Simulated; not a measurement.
Pb₂Au (space group I4/mcm)

```xyz
6
Lattice="-3.6622 3.6622 2.8373 3.6622 -3.6622 2.8373 3.6622 3.6622 -2.8373" Properties=species:S:1:pos:R:3 pbc="T T T"
Pb     1.1687     4.8309     0.0000
Pb     2.4935    -1.1687     2.8373
Pb     1.1687     2.4935     2.8373
Pb     2.4935     1.1687     0.0000
Au     0.0000     0.0000     1.4187
Au     0.0000     0.0000     4.2560
```

The volume is varied about the relaxed value V₀ at fixed cell shape. The atoms relax within the cell's symmetry.

These are PBEsol (plane waves to 420 eV, PAW, scalar-relativistic) values and carry that method's errors. k mesh 11×11×11 (Γ-centred), Fermi-Dirac smearing 0.05 eV. Compression counts positive. Pb2Au was relaxed with its symmetry unable to fall. Spin-orbit coupling is left out, though Au and Pb are heavy. The relaxation of Pb2Au began in Ibam and ended in this group.

At one point of the scan the stress tensor (GPa) is:

```
    3.9      0.0      0.0
    0.0      3.9      0.0
    0.0      0.0      4.2
```

Task: Which point is it?
A. V/V₀ = 0.980
B. V/V₀ = 0.960
C. V/V₀ = 0.970
D. V/V₀ = 0.950

Result: D, V/V₀ = 0.950

(Under strain, the slope of the energy per volume gives the stress and its curvature an elastic modulus.)
